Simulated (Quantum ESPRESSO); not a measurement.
```
LiHO
1.0
    4.55613     0.00000     0.00000
    0.00000     2.52281     2.51349
    0.00000    -2.52281     2.51349
Li H O
2 2 2
Direct
  0.50000   0.46007   0.46007
  0.50000   0.96007   0.96007
  0.09893   0.42746   0.92746
  0.90107   0.92746   0.42746
  0.31016   0.45834   0.95834
  0.68984   0.95834   0.45834
```
The cell was made here from a computed Materials Project entry: H3 and its equivalents moved by 0.04 Å along (-0.47, 0.00, 0.88), space group kept. The parent is LiHO in Aem2; whether this form has been observed was not checked. Stability against distortions was not tested.

A lattice sum over point charges, one formal value an element (Li +1, H +1, O -2), with no Sternheimer factor, costs far less than a self-consistent run. Taken along the main axis of each site's self-consistent tensor, it gives:

```json
[
 {"site": "H (atoms 3, 4)", "V along that axis, point charges (a.u.)": "-0.641"},
 {"site": "O (atoms 5, 6)", "V along that axis, point charges (a.u.)": "0.298"}
]
```

Task: How do the values of PBE PAW (JTH datasets; density from pw.x of a modified build of Quantum ESPRESSO, gradients reconstructed from it by a script) compare?

Result: 
| site | Vzz, PAW (a.u.) | PAW over point charges |
|---|---|---|
| H | 0.444 | -0.7 |
| O | 1.408 | 4.7 |
Along that axis the sign differs on H.  Cores are frozen. Against all-electron runs on small test molecules, this scheme's |Vzz| missed by −3 to +1 % on H, −2 to +6 % on O.
